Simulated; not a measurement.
CeHg2:
```
CELL_PARAMETERS angstrom
      4.97931     0.00000     0.00000
     -2.48965     4.31221     0.00000
      0.00000     0.00000     3.29331
ATOMIC_POSITIONS crystal
  Ce 0.00000 0.00000 0.00000
  Hg 0.33333 0.66667 0.50000
  Hg 0.66667 0.33333 0.50000
```
Starting moments (μB, in the order of the atoms Ce Hg Hg): 1.2 0.0 0.0.

Relaxed with PBEsol. Special points in fractions of this cell's reciprocal vectors: Γ (0.000, 0.000, 0.000); M (0.500, 0.000, 0.000); K (0.333, 0.333, 0.000); A (0.000, 0.000, 0.500); L (0.500, 0.000, 0.500); H (0.333, 0.333, 0.500).

Q: List the band energies nearest the Fermi level at these points for plane-wave PAW PBEsol.

A: In eV from the Fermi level; about four levels below and three above (degenerate sets whole), none deeper than 8.9 eV; points with the same levels are listed once.

| k | below | above |
|---|---|---|
| Γ ↑ | -1.57 -1.57 -1.14 -0.90 | 0.17 0.17 0.36 0.37 |
| M ↑ | -5.71 -5.38 -1.03 -0.55 | 0.12 0.18 0.22 |
| K ↑ | -5.09 -5.09 -2.88 -0.41 | 0.14 0.17 0.17 |
| A ↑ | -3.14 -0.16 -0.16 -0.06 | 0.07 0.38 0.38 |
| L ↑ | -1.92 -0.96 -0.59 0.00 | 0.21 0.28 0.35 |
| H ↑ | -4.14 -4.14 -0.79 -0.79 -0.23 | 0.18 0.18 0.21 |
| Γ ↓ | -6.78 -6.78 -1.45 -1.45 -0.95 | 0.09 0.62 0.62 |
| M ↓ | -5.62 -5.34 -0.36 -0.16 | 0.63 0.63 0.81 |
| K ↓ | -6.30 -5.04 -5.04 -2.58 | 0.36 0.61 0.61 |
| A ↓ | -7.01 -7.01 -6.20 -4.32 -3.02 | 0.23 0.23 0.59 |
| L ↓ | -2.45 -1.72 -0.82 -0.42 | 0.68 0.73 0.78 |
| H ↓ | -4.06 -4.06 -0.65 -0.65 | 0.44 0.64 0.64 |

Space group P6/mmm. The workflow started from an entry of the Crystallography Open Database (COD). Its standing as an ambient phase is unchecked. Symmetry was held in the PBEsol relaxation; whether a distortion lowers the energy is not shown. Spin order of the final state: ferromagnetic, the only order run, not a proven ground state. The cell computed holds one magnetic atom, so no antiferromagnetic order was within reach. Caveat: open 4f shells can settle in a state that is not the lowest. No Hubbard U is applied. Spin–orbit coupling is left out wherever it is not named.

Potentials: the later of the program's two PAW sets.
